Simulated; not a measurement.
The relaxed structure here is a generated cell of ZrRh: the first start was made by placing the elements on the sites of a structure type, and the end was not matched to a known phase here, so it may be hypothetical.

One stationary structure of ZrRh. The numbers are results of PBE (plane waves to 420 eV, PAW, scalar-relativistic), not measurements.

```cif
data_Rh4Zr4
_chemical_formula_sum 'Zr4 Rh4'
_space_group_name_H-M_alt 'P 1'
_space_group_IT_number 1
_cell_length_a 6.18117
_cell_length_b 6.18117
_cell_length_c 5.35551
_cell_angle_alpha 90.000
_cell_angle_beta 90.000
_cell_angle_gamma 90.000
loop_
_space_group_symop_operation_xyz
  'x, y, z'
loop_
_atom_site_label
_atom_site_type_symbol
_atom_site_fract_x
_atom_site_fract_y
_atom_site_fract_z
_atom_site_occupancy
Zr1 Zr 0.68809 0.68809 0.50000 1
Zr2 Zr 0.31191 0.31191 0.50000 1
Zr3 Zr 0.31191 0.68809 0.00000 1
Zr4 Zr 0.68809 0.31191 0.00000 1
Rh1 Rh 0.00000 0.50000 0.75000 1
Rh2 Rh 0.50000 0.00000 0.75000 1
Rh3 Rh 0.00000 0.50000 0.25000 1
Rh4 Rh 0.50000 0.00000 0.25000 1
```

Question: Determine the symmetry and give the standard cell with its independent sites.

Answer: Space group P4₂/mcm (No. 132); a = b = 6.1812 Å, c = 5.3555 Å, α = β = γ = 90.00°

```
atom  site  symmetry       x       y       z
----  ----  --------  ------  ------  ------
Zr      4j      m.2m  0.3119  0.3119  0.5000
Rh      4e      222.  0.0000  0.5000  0.2500
```

Question: Give the shortest distances between elements (the closest pairs, up to four, under 3.6 Å).

Answer: Rh–Zr 2.62 Å; Rh–Rh 2.68 Å; Zr–Zr 3.29 Å.

```yaml
volume_per_atom: 25.58 Å³
band_gap: zero (metallic)
Density of states at the Fermi level: about 1.1 states/eV/atom (0.05 eV Fermi–Dirac broadening, 8×8×9 k-mesh)
```

No spin polarisation in the result.

The run could not lose the symmetry of its start, so the end can be a saddle point.

It was reached from a disturbed copy of a P4₂/mmc (No. 131) cell (AFLOW prototype AB_tP4_131_c_e (B17, as in PtS)), against which it lies -0.18 eV/atom.
